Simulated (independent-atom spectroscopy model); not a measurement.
**X-ray reflectivity of PbS / GaN**

Simulated: specular X-ray reflectivity by Parratt recursion with Névot-Croce roughness and Henke factors; no beam divergence or background; θ is the grazing angle of incidence, not 2θ. Photon energy 8047.8 eV; layers from the top.

```csv
layer,density (g/cm³),thickness (nm),roughness of its top (nm)
PbS,6.84,5.85,0.63
GaN,6.15,substrate,0.97
```

(θ (°), log₁₀ R): (0.100, -0.03), (0.150, -0.04), (0.200, -0.06), (0.250, -0.09), (0.300, -0.13), (0.350, -0.66), (0.400, -1.18), (0.450, -1.47), (0.500, -1.70), (0.550, -1.90), (0.600, -2.09), (0.650, -2.27), (0.700, -2.46), (0.750, -2.64), (0.800, -2.81), (0.850, -2.98), (0.900, -3.14), (0.950, -3.28), (1.000, -3.41), (1.050, -3.52), (1.100, -3.63), (1.150, -3.74), (1.200, -3.84), (1.250, -3.95), (1.300, -4.06), (1.350, -4.17), (1.400, -4.29), (1.450, -4.41), (1.500, -4.53), (1.550, -4.65), (1.600, -4.77), (1.650, -4.88), (1.700, -5.00), (1.750, -5.11), (1.800, -5.21), (1.850, -5.32), (1.900, -5.43), (1.950, -5.54), (2.000, -5.65), (2.050, -5.76), (2.100, -5.88), (2.150, -6.00), (2.200, -6.11), (2.250, -6.23), (2.300, -6.35), (2.350, -6.47), (2.400, -6.59), (2.450, -6.71), (2.500, -6.83), (2.550, -6.96), (2.600, -7.08), (2.650, -7.20), (2.700, -7.33), (2.750, -7.46), (2.800, -7.58), (2.850, -7.71), (2.900, -7.85), (2.950, -7.98), (3.000, -8.11), (3.050, -8.25)

The reflectivity stays below one half from 0.35° on. Away from its ends the grid shows no minima deeper than 0.02 in log₁₀ R, and log₁₀ R is -8.2 at 3.05°.
